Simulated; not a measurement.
Task: CdO (CsCl type, space group No. 221) is relaxed with DFT-PBEsol with PAW potentials. What lattice parameters of the conventional cell result?

Result: a = 2.881 Å.

Task: Is it a metal or does it have a gap at this level?

Result: No gap at this level.

Space group Pm-3m (CsCl type). The start of the workflow was typed in or built on a structure type; neither database checked (COD, Materials Project) lists it. It is not the phase usual at ambient conditions (space group No. 225). The cell was relaxed with PBEsol under the symmetry of its start. At this level the phase is mechanically unstable. Scalar-relativistic: spin–orbit coupling is off unless named, which matters more the heavier the elements.

Potentials: the earlier of the program's two PAW sets. The files were generated under PBE; for other functionals the program regenerates the frozen cores, and for LDA and PBEsol the local potential too.
